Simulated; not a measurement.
Simulated powder pattern, Cu Kα1, λ = 1.54056 Å (kinematic, ideal powder, no thermal factors, no anomalous dispersion; the 30 strongest lines at most, above 1 %, up to 2θ = 90°):

```
2θ (°)  d (Å)  I/Imax (%)
------  -----  ----------
26.98   3.302          17
33.21   2.696         100
51.76   1.765          70
55.63   1.651          18
59.33   1.556         5.6
62.89   1.476         3.9
66.34   1.408         5.8
73.00   1.295         8.1
79.43   1.206          12
82.58   1.167         8.1
88.84   1.101         5.1
```

The pattern belongs to a structure relaxed with plane-wave PAW PBEsol.

Task: Pick the material that matches.
A) Ta2SiB2, P-6m2 (Ta on 2h, Si on 1a, B on 1b, B on 1f)
B) Si, Ia-3 (Si on 16c)
C) Nb2SiN, P6_3/mmc (Si on 2d, Nb on 4f, N on 2a)
D) SiC, wurtzite

Result: B, Si, Ia-3 (Si on 16c)

Task: Give the lattice parameters.

Result: a = 6.603 Å.

The workflow started from an entry of the Crystallography Open Database (COD), which files this formula under 3 space groups. It is not the phase usual at ambient conditions (space group No. 227). Symmetry was held in the PBEsol relaxation; whether a distortion lowers the energy is not shown.

Potentials: the earlier of the program's two PAW sets. The files were generated under PBE; for other functionals the program regenerates the frozen cores, and for LDA and PBEsol the local potential too.
